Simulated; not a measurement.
# Al started on a Li site in rocksalt LiF, 64 atoms, charge 0

These are results of DFT, PBEsol, PAW, plane waves, not measurements.

Command:

```sh
dft run in.yaml --threads 2 --pin off --max-ram 20900MiB --runs-dir r --events-out ev --progress --plain --backend cuda --devices 0, --max-vram 18GiB
```

The input less its lattice and atoms:

```yaml
crystal:
  symmetry: { detect: false }
kpoints:
  mp_grid: { grid: [1, 1, 1], shift: [0.25, 0.25, 0.25] }
hamiltonian:
  xc: pbesol
scf:
  occupations: { method: fermi_dirac, width: 0.01 }
relax:
  f_tol: 0.03
  max_steps: 80
  escape_saddle: false
  adjacent_minimum: "off"
output:
  forces: true
  eigenvalues: true
  populations: true
```

Start:

```
F Li Al
1.0
     8.01519    0.00000    0.00000
     0.00000    8.01519    0.00000
     0.00000    0.00000    8.01519
F Li Al
32 31 1
Cartesian
  2.0167 8.0015 0.0111
  1.9988 0.0015 4.0162
  2.0177 4.0270 0.0386
  2.0471 4.0011 4.0334
  6.0160 0.0022 7.9851
  5.9991 8.0112 4.0318
  5.9977 3.9876 0.0209
  6.0170 4.0112 3.9944
  7.9962 1.9852 0.0186
  0.0011 2.0197 4.0065
  0.0001 6.0120 7.9930
  0.0015 5.9897 3.9796
  3.9905 1.9891 0.0304
  4.0194 2.0186 4.0033
  4.0115 6.0081 7.9907
  3.9781 6.0225 4.0508
  7.9890 0.0115 2.0270
  8.0145 8.0064 5.9896
  0.0052 4.0199 2.0218
  0.0153 3.9864 5.9867
  4.0546 0.0047 2.0462
  4.0236 7.9768 6.0089
  4.0163 4.0157 1.9794
  4.0046 3.9848 6.0251
  1.9756 2.0437 1.9797
  2.0024 2.0376 6.0140
  2.0233 5.9460 2.0124
  2.0095 5.9964 6.0043
  6.0352 1.9765 1.9746
  6.0177 2.0197 6.0035
  5.9868 5.9856 1.9971
  5.9889 6.0416 6.0262
  8.0107 7.9897 0.0022
  7.9825 0.0031 4.0241
  7.9982 4.0427 8.0106
  0.0218 4.0237 4.0379
  4.0260 7.9836 8.0115
  3.9773 7.9622 3.9717
  4.0541 3.9767 8.0061
  2.0548 2.0017 0.0216
  2.0677 2.0044 3.9772
  2.0085 5.9759 0.0100
  2.0328 6.0013 4.0147
  6.0120 2.0386 0.0291
  6.0628 2.0101 4.0035
  5.9967 6.0046 0.0208
  5.9991 6.0053 4.0411
  1.9924 0.0118 2.0409
  2.0043 8.0120 6.0387
  2.0191 3.9884 1.9859
  2.0156 4.0273 6.0305
  6.0095 7.9909 1.9755
  6.0102 0.0175 6.0226
  6.0314 3.9746 2.0052
  5.9775 4.0111 6.0249
  7.9917 1.9740 1.9877
  8.0032 1.9777 6.0198
  8.0054 6.0097 1.9826
  8.0133 5.9794 5.9990
  3.9726 2.0023 1.9979
  4.0074 2.0164 6.0368
  4.0032 6.0273 1.9887
  3.9882 5.9923 6.0303
  3.9919 3.9992 4.0056
```

Steps:

```tsv
step	energy less the first (eV)	largest force component (eV/Å)
start	0.000	1.951
1	-0.837	1.618
2	-1.725	0.297
3	-1.801	0.161
4	-1.833	0.113
5	-1.847	0.099
6	-1.856	0.033
7	-1.856	0.035
8	-1.857	0.009
```

A structure on the way, about -1.83 eV from the start:

```xyz
64
Lattice="8.0152 0.0000 0.0000 0.0000 8.0152 0.0000 0.0000 0.0000 8.0152" Properties=species:S:1:pos:R:3 pbc="T T T"
F     1.9862    8.0011    0.0040
F     1.9414    0.0175    4.0193
F     1.9410    3.9965    0.0007
F     1.9746    3.9511    4.0170
F     6.0147    8.0038    0.0061
F     6.0370    0.0194    4.0107
F     6.0381    4.0028    8.0128
F     6.4008    3.9548    4.0322
F     7.9999    1.9829    0.0063
F     0.0417    1.9450    4.0101
F     8.0073    6.0117    0.0039
F     0.0399    6.0409    4.0099
F     4.0089    1.9457    8.0108
F     3.9170    1.8968    4.0310
F     4.0033    6.0356    8.0133
F     3.9210    6.3061    4.0082
F     8.0028    8.0044    1.9982
F     8.0007    8.0014    6.0280
F     0.0404    3.9988    1.9697
F     0.0435    3.9992    6.0622
F     4.0039    0.0196    1.9654
F     4.0075    0.0136    6.0558
F     3.9128    3.9497    1.7848
F     3.9064    3.9484    6.1872
F     1.9833    1.9748    1.9904
F     1.9783    1.9744    6.0367
F     1.9939    6.0118    2.0026
F     1.9965    6.0124    6.0194
F     6.0086    2.0000    2.0111
F     6.0123    1.9976    6.0158
F     6.0122    5.9995    2.0114
F     6.0090    6.0045    6.0138
Li    8.0003    8.0048    0.0074
Li    8.0048    8.0041    4.0054
Li    8.0033    3.9977    0.0072
Li    0.1296    4.0094    4.0012
Li    4.0115    8.0027    0.0090
Li    4.0218    0.0638    4.0231
Li    4.0085    4.0100    8.0017
Li    1.9755    1.9809    0.0020
Li    1.9320    1.9018    4.0114
Li    1.9942    6.0197    8.0151
Li    1.9777    6.1286    4.0094
Li    6.0078    1.9912    8.0117
Li    6.1216    2.0002    4.0085
Li    6.0119    6.0018    0.0028
Li    6.0467    6.0006    4.0053
Li    1.9998    8.0118    1.9922
Li    1.9889    8.0102    6.0284
Li    1.9647    3.9976    1.9029
Li    1.9463    3.9961    6.1216
Li    6.0163    8.0102    2.0086
Li    6.0202    8.0096    6.0137
Li    6.0758    4.0004    2.0030
Li    6.1069    4.0062    6.0138
Li    0.0015    1.9922    1.9995
Li    8.0145    1.9834    6.0248
Li    0.0046    6.0140    1.9953
Li    0.0026    6.0129    6.0169
Li    3.9995    1.9572    1.9170
Li    3.9966    1.9389    6.1000
Li    4.0031    6.0626    1.9884
Li    4.0063    6.0753    6.0374
Al    4.0031    3.9896    4.0220
```

End:

```
F Li Al
1.0
     8.01519    0.00000    0.00000
     0.00000    8.01519    0.00000
     0.00000    0.00000    8.01519
F Li Al
32 31 1
Direct
  0.24794 0.99769 0.00169
  0.24235 0.00443 0.50035
  0.24261 0.49932 0.99652
  0.24850 0.48878 0.50904
  0.75050 0.99808 0.00130
  0.75269 0.00434 0.50052
  0.75238 0.49908 0.99623
  0.79992 0.48851 0.50837
  0.99827 0.24720 0.00168
  0.00585 0.24166 0.50035
  0.99864 0.74993 0.00131
  0.00561 0.75228 0.50048
  0.50005 0.24213 0.99660
  0.48780 0.24556 0.50953
  0.49988 0.75177 0.99629
  0.48800 0.79605 0.50842
  0.99864 0.99804 0.24948
  0.99828 0.99769 0.75243
  0.00565 0.49928 0.24704
  0.00563 0.49939 0.75742
  0.49999 0.00434 0.24727
  0.50012 0.00419 0.75725
  0.48812 0.48867 0.20915
  0.48663 0.48700 0.75824
  0.24822 0.24749 0.24880
  0.24565 0.24496 0.75452
  0.25023 0.74919 0.25065
  0.24879 0.75053 0.75163
  0.74983 0.24967 0.25088
  0.75113 0.24834 0.75131
  0.74930 0.74848 0.25122
  0.74949 0.74862 0.74968
  0.99818 0.99763 0.00172
  0.99793 0.99725 0.50005
  0.99787 0.49964 0.00215
  0.01712 0.50287 0.49755
  0.50040 0.99721 0.00221
  0.50358 0.01423 0.49780
  0.50304 0.50199 0.98913
  0.24713 0.24648 0.00044
  0.23860 0.23716 0.50144
  0.24910 0.75042 0.00043
  0.24949 0.76756 0.50099
  0.75107 0.24856 0.00044
  0.76845 0.24950 0.50100
  0.74965 0.74884 0.00054
  0.74792 0.74574 0.50069
  0.24884 0.99939 0.24916
  0.24721 0.99939 0.75296
  0.24857 0.49843 0.23330
  0.23922 0.49795 0.76316
  0.74998 0.99912 0.25052
  0.75109 0.99932 0.75110
  0.75037 0.49881 0.25406
  0.76700 0.49844 0.74944
  0.00023 0.24812 0.24915
  0.00026 0.24658 0.75293
  0.99990 0.74942 0.25032
  0.00012 0.75043 0.75127
  0.49900 0.24803 0.23399
  0.49844 0.23819 0.76279
  0.49947 0.74925 0.25294
  0.49910 0.76555 0.75010
  0.49703 0.49538 0.50555
```

The calculation finished and met its thresholds.

Time: 28 s of wall time on one NVIDIA H100 with 2 processor threads, on a host shared with other runs; peak host memory 1.3 GiB.

Problem. How much energy did the relaxation gain, and which atom moved most?

Solution. 1.86 eV in 8 steps, from a start with small random displacements; atom 8 (F) moved 0.41 Å, the median atom 0.06 Å (drift of the whole cell removed).

The one k point has no symmetry partners, which can distort the end along one axis.
